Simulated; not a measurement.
ZnIn2O4 (spinel, Fd-3m) at seven volumes, plane-wave PAW PBEsol, atoms relaxed at each in a fixed cubic cell. One row is withheld.

```tsv
V (Å³/atom)	P (GPa)	gap on the k-mesh (eV)
11.542	17.67	1.69
11.922	10.74	1.55
12.303	4.91	1.41
12.683	0.01	1.27
13.064	?	?
13.444	-7.60	1.03
13.825	-10.52	0.91
```

Problem. Fit the shown pressures and predict the withheld one.

Solution. P = (3/2)B₀(x^(7/2) − x^(5/2))[1 + (3/4)(B′ − 4)(x − 1)] with x = (V₀/V)^(2/3). Least squares on the six rows gives V₀ = 12.684 Å³/atom, B₀ = 150 GPa, B′ = 4.74. At V = 13.064, x = 0.9805 and P = -4.13 GPa. The run itself gave -4.13 GPa.

Problem. Do the same for the gap.

Solution. A parabola in y = ln(V/V₀) gives E_g = 1.28 + (-4.3)y + (1)y² eV; at y = 0.0295 that is 1.15 eV. The run gave 1.15 eV.

The workflow started from a Materials Project entry (that database holds measured and hypothetical structures alike); the Crystallography Open Database copy checked does not list it. Whether it is the stable phase at ambient conditions was not checked. The PBEsol relaxation kept the symmetry of its start; of distortions, only those at the zone centre were tested. Spin–orbit coupling is left out wherever it is not named.

Potentials: the later of the program's two PAW sets.
